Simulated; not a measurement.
Input file for the unnamed code:

Unnamed-code input:
```yaml
crystal:
  lattice:
    - [0.0, 2.592737874, 2.592737874]
    - [2.592737874, 0.0, 2.592737874]
    - [2.592737874, 2.592737874, 0.0]
  atoms:
    - { symbol: Y, position: [0.0, 0.0, 0.0] }
    - { symbol: N, position: [0.75, 0.75, 0.75] }
kpoints:
  mp_grid: { grid: [9, 9, 9] }
basis: { xc_grid: 2 }
hamiltonian:
  xc: lda
  pseudopotentials: { kind: paw }
scf:
  occupations: { method: gaussian, width: 0.01 }
relax:
  f_tol: 0.002
  max_steps: 60
  cell: { stress_tol: 0.015 }
output: { eigenvalues: true }
```

Output (shortened):

```
Relaxation: its limit of steps is 60 (relax.max_steps)
Pseudopotentials: kind: paw
Pseudopotential: Y, paw, valence charge 11
Pseudopotential: N, paw, valence charge 5
Functional definition: SPW92
Crystal: 2 atoms, lattice volume = 34.858 Å³
Basis set: ecut = 420 eV, 701 PW (Γ), exchange–correlation on 50×50×50 points (8 copies of the dense FFT grid, shifted against one another)
Bands: 12, of which v1, the nominal top of the filled ones, is band 8 counted from 1 (7 counted from 0)
Symmetry: 24 space group operations
Space group: F-43m (ITA 216), of the structure as read, at distance tolerance 3.3e-5 Å
k-points: 35 of 729 (time reversal used)
PAW frozen core: Y, regenerated for the run's functional, and the local potential with it
PAW frozen core: N, regenerated for the run's functional, and the local potential with it
Initial wavefunctions: pseudopotential atomic-orbital guess
Eigensolver: davidson
Functional: x = slater, c = lda
SCF iter   1: F=—  HF=-4122.578708 eV  |F-HF|=—  |Δ(HF+E_count)|=         —  Δρ=9.95e-3  dr2=3.75e-2  ethr=1.77e-3  ⟨swp⟩=6.1  Hψ=2312  notcnv=0
all-band conjugate gradients solve this SCF's bands
preconditioner: auto → none
SCF iter   2: F=—  HF=-4122.570961 eV  |F-HF|=—  |Δ(HF+E_count)|=   7.75e-3  Δρ=2.73e-3  dr2=1.19e-3  ethr=2.34e-4  ⟨swp⟩=2.0  Hψ=793  notcnv=0
SCF iter   3: F=—  HF=-4122.570783 eV  |F-HF|=—  |Δ(HF+E_count)|=   1.78e-4  Δρ=8.48e-4  dr2=7.66e-5  ethr=7.46e-6  ⟨swp⟩=2.9  Hψ=774  notcnv=0
SCF iter   4: F=—  HF=-4122.570780 eV  |F-HF|=—  |Δ(HF+E_count)|=   3.86e-6  Δρ=6.39e-5  dr2=7.48e-7  ethr=4.79e-7  ⟨swp⟩=1.0  Hψ=420  notcnv=0
iter 5 did not close the SCF: its close was put off for the readings that it lacked (scf_convergence_deferred on its scf_iter line)
SCF iter   5: F=-4122.570780 eV  HF=-4122.570780 eV  |F-HF|=1.38e-9  |Δ(HF+E_count)|=   2.21e-7  Δρ=9.46e-6  dr2=2.79e-8  ethr=4.68e-9  ⟨swp⟩=2.1  Hψ=694  notcnv=0
SCF iter   6: F=-4122.570780 eV  HF=-4122.570780 eV  |F-HF|=2.73e-12  |Δ(HF+E_count)|=   4.27e-9  Δρ=6.52e-7  dr2=1.07e-10  ethr=1.74e-10  ⟨swp⟩=1.3  Hψ=1273  notcnv=0
SCF 1 converged in 6 iterations: F = -4122.570780 eV  dr2 = 1.07e-10
relax step   1: F+E_penalty+E_count = -4122.57077977 eV  Δ(F+E_penalty+E_count) = +0.000e0 eV  max|allowed force component| = 4.071e-16 eV/Å  Δτ_max = 0.0000 Å  P = -0.005 GPa  Ω = 34.858 Å³  (6 SCF iters, dr2 threshold 1.00e-7 eV, accepted)
Crystal: 2 atoms, lattice volume = 34.858 Å³
Initial density: handed on by an earlier stage of this run
Initial wavefunctions: pseudopotential atomic-orbital guess (no wavefunctions were taken with the density)
iter 1 solved again at ethr=2.05e-7 eV; its pass at ethr=3.10e-3 eV (dr2=3.28e-5 eV) is discarded
SCF iter   1: F=—  HF=-4122.570780 eV  |F-HF|=—  |Δ(HF+E_count)|=         —  Δρ=1.48e-6  dr2=6.99e-10  ethr=2.05e-7  ⟨swp⟩=3.1  Hψ=3506  notcnv=0
preconditioner: auto → none
SCF iter   2: F=—  HF=-4122.570780 eV  |F-HF|=—  |Δ(HF+E_count)|=   1.51e-7  Δρ=1.16e-6  dr2=4.38e-10  ethr=4.37e-12  ⟨swp⟩=3.0  Hψ=921  notcnv=0
SCF iter   3: F=—  HF=-4122.570780 eV  |F-HF|=—  |Δ(HF+E_count)|=  8.09e-11  Δρ=6.39e-7  dr2=1.22e-10  ethr=2.74e-12  ⟨swp⟩=1.2  Hψ=432  notcnv=0
SCF iter   4: F=—  HF=-4122.570780 eV  |F-HF|=—  |Δ(HF+E_count)|=  1.46e-11  Δρ=3.11e-7  dr2=2.92e-11  ethr=1.00e-12  ⟨swp⟩=2.0  Hψ=700  notcnv=0
SCF iter   5: F=—  HF=-4122.570780 eV  |F-HF|=—  |Δ(HF+E_count)|=  5.46e-12  Δρ=1.97e-7  dr2=1.23e-11  ethr=1.00e-12  ⟨swp⟩=1.0  Hψ=420  notcnv=0
SCF iter   6: F=—  HF=-4122.570780 eV  |F-HF|=—  |Δ(HF+E_count)|=  3.64e-12  Δρ=8.65e-8  dr2=2.37e-12  ethr=1.00e-12  ⟨swp⟩=1.0  Hψ=420  notcnv=0
iter 7 did not close the SCF: its close was put off for the readings that it lacked (scf_convergence_deferred on its scf_iter line)
SCF iter   7: F=-4122.570780 eV  HF=-4122.570780 eV  |F-HF|=0.00e0  |Δ(HF+E_count)|=    0.00e0  Δρ=2.67e-8  dr2=2.27e-13  ethr=1.00e-12  ⟨swp⟩=1.0  Hψ=420  notcnv=0
iter 8 did not close the SCF: its close was put off for the readings that it lacked (scf_convergence_deferred on its scf_iter line)
SCF iter   8: F=-4122.570780 eV  HF=-4122.570780 eV  |F-HF|=1.82e-12  |Δ(HF+E_count)|=  9.09e-13  Δρ=5.74e-9  dr2=1.04e-14  ethr=1.00e-12  ⟨swp⟩=1.0  Hψ=420  notcnv=0
iter 9 did not close the SCF: its close was put off for the readings that it lacked (scf_convergence_deferred on its scf_iter line)
SCF iter   9: F=-4122.570780 eV  HF=-4122.570780 eV  |F-HF|=0.00e0  |Δ(HF+E_count)|=  1.82e-12  Δρ=4.74e-10  dr2=6.24e-17  ethr=1.00e-12  ⟨swp⟩=1.0  Hψ=420  notcnv=0
iter 10 did not close the SCF: its close was put off for the readings that it lacked (scf_convergence_deferred on its scf_iter line)
SCF iter  10: F=-4122.570780 eV  HF=-4122.570780 eV  |F-HF|=1.82e-12  |Δ(HF+E_count)|=    0.00e0  Δρ=4.98e-11  dr2=7.26e-19  ethr=1.00e-12  ⟨swp⟩=1.0  Hψ=420  notcnv=0
SCF iter  11: F=-4122.570780 eV  HF=-4122.570780 eV  |F-HF|=9.09e-13  |Δ(HF+E_count)|=  9.09e-13  Δρ=1.81e-11  dr2=0.0  ethr=1.00e-12  ⟨swp⟩=1.0  Hψ=980  notcnv=0
SCF 2 converged in 11 iterations: F = -4122.570780 eV  dr2 = 0.0
relax step   2: F+E_penalty+E_count = -4122.57077977 eV  Δ(F+E_penalty+E_count) = -1.273e-11 eV  max|allowed force component| = 3.701e-16 eV/Å  Δτ_max = 0.0000 Å  P = -0.005 GPa  Ω = 34.858 Å³  stress off target by 5.12e-3 GPa  SCF on the basis re-selected at this cell (its energy is not comparable with the rows above)  (11 SCF iters)
basis re-selected at this cell: Δ(F+E_penalty+E_count) = -1.273e-11 eV, ΔP = +0.000 GPa vs the last step
the relaxation is at rest under the 24 symmetry operations that the run kept from its start: a minimum is not shown …
SCF converged after 11 iterations
Stability not checked (too_few_readings)
Free energy (F): -4122.570780 eV
Harris-Foulkes:  -4122.570780 eV  (|F-HF|=9.09e-13)
Internal energy: -4122.570780 eV  (E = F + TS)
E sigma→0 (E₀):  -4122.570780 eV
Fermi energy:    9.670614 eV
--- Per-component energies (eV) ---
  E_band       = -91.893871
  E_kinetic    = 438.230297
  E_local      = -792.647111  (includes V_loc(G=0)·N_el)
  E_nonlocal   = 101.181310
  E_hartree    = 257.269776
  E_xc         = -232.808290
  E_vxc        = -276.667944  (∫ρ·V_xc dr)
  E_paw        = -2842.305694  (= ΣΔE_a)
  E_vpaw       = -76.530062  (= ΣTr[D̂ρ^β])
  E_aug_tail   = 0.000087  (compensation charges beyond the density's cutoff)
  E_ewald      = -1051.900784
  E_core_change = 0.409630  (= ΣΔE_core)
  E_smearing   =  0.000000  (= −TS)
  E_closure    = 0.000000  (closes the sum)
  Σ components = -4122.570780   (vs F -4122.570780, Δ=0.00e0)
  [band-id]    e_kinetic+e_local+e_nonlocal+2·e_hartree+e_vxc+e_vpaw+e_augmentation_tail = -91.893871   (vs E_band -91.893871, Δ=3.70e-10)
--- Forces (eV/Å), atoms counted from 1 ---
  atom   1  Y      0.00000000     0.00000000     0.00000000
  atom   2  N      0.00000000     0.00000000     0.00000000
  max |Σ_I F_I| component: 7.40e-17 eV/Å
--- Stress (GPa, compression-positive) ---
       -0.005122       0.000000       0.000000
        0.000000      -0.005122       0.000000
        0.000000       0.000000      -0.005122
  P = ⅓ Tr σ = -0.0051 GPa (-0.051 kbar)
  The stress holds the Pulay correction. Without it, at fixed plane waves, as pw.x and ABINIT print it: P = -0.3462 GPa
  The stress includes an estimate of the error left by incomplete SCF convergence (largest component  0.0000 GPa; it does not cover the PAW one-centre terms).
--- Band table (eV; the first three rows and the last of 35) ---
  k-point 0: bands = ["-31.3001", "-11.2093", "-11.2093", "-11.2093", "-3.1000", "6.9379", "6.9379", "6.9379", "10.7555", "14.1872", "14.1872", "17.4506"]
  k-point 1: bands = ["-31.2922", "-11.3149", "-11.2205", "-11.2205", "-2.9695", "6.7454", "7.0174", "7.0174", "11.3243", "13.9765", "13.9765", "17.1600"]
  k-point 2: bands = ["-31.2721", "-11.5678", "-11.2488", "-11.2488", "-2.6720", "6.5564", "7.2018", "7.2018", "12.4379", "13.7407", "13.7407", "16.6644"]
  k-point 34: bands = ["-31.2109", "-11.9061", "-11.5931", "-11.4452", "-1.9025", "6.8171", "7.5290", "8.5856", "10.9017", "13.2083", "15.2666", "16.7329"]
  band table: 12 of 12 bands, residual norms ≤ 1.0e-3 eV
--- Relaxed structure (1 steps of the walk, 1 accepted, 1 SCFs on fresh bases) ---
  F+E_penalty+E_count = -4122.57077977 eV   max|allowed force component| = 3.701e-16 eV/Å   (the final SCF, on the basis selected at the relaxed cell)
to start a new deck from the relaxed geometry:
  cell:  # Å, volume = 34.8583 Å³
    - [0.0, 2.592737874, 2.592737874]
    - [2.592737874, 0.0, 2.592737874]
    - [2.592737874, 2.592737874, 0.0]
  atoms:
    - { symbol: Y, position: [0.0, 0.0, 0.0] }
    - { symbol: N, position: [0.75, 0.75, 0.75] }
```

Cost: very roughly 4 core-seconds on shared cores.

The workflow started from a Materials Project entry (that database holds measured and hypothetical structures alike); the Crystallography Open Database copy checked does not list it. COD files the formula under space group No. 225, so this cell is another polymorph or a model. Whether it is the stable phase at ambient conditions was not checked. The LDA relaxation kept the symmetry of its start; its stability against distortions is not shown here. The run is not spin-polarised. Scalar-relativistic: spin–orbit coupling is off unless named, which matters more the heavier the elements.

Potentials: the later of the program's two PAW sets.

The unnamed code is a plane-wave DFT program.
